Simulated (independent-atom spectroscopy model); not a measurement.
**Angle-resolved photoemission from 1.1 nm La on Si**

Calculated: angle-resolved photoelectron peak ratio of a uniform film on a substrate, with effective attenuation lengths from TPP-2M inelastic mean free paths (nominal band gaps) corrected for elastic scattering by the single-scattering albedo, Dirac-Hartree-Slater cross sections, magic-angle geometry in the dipole approximation. Angles are from the surface normal. Film La (5.5 g/cm³) on Si (2.33 g/cm³), photon energy 1253.6 eV, peaks La 3d5/2 (film) and Si 2s (substrate).

Attenuation lengths: 0.893 nm for the film peak in the film, 1.88 nm for the substrate peak in the film and 2.33 nm in the substrate.

The ratio is R = R∞·[1 − exp(−d/(L_f cos θ))]/exp(−d/(L_s cos θ)), with L_f and L_s the first two lengths and R∞ = 5.570 the ratio of the bulk signals, which holds the third.

```csv
emission angle (°),film/substrate ratio
0,7.08
10,7.20
20,7.58
30,8.31
40,9.56
45,10.5
50,11.8
55,13.7
```
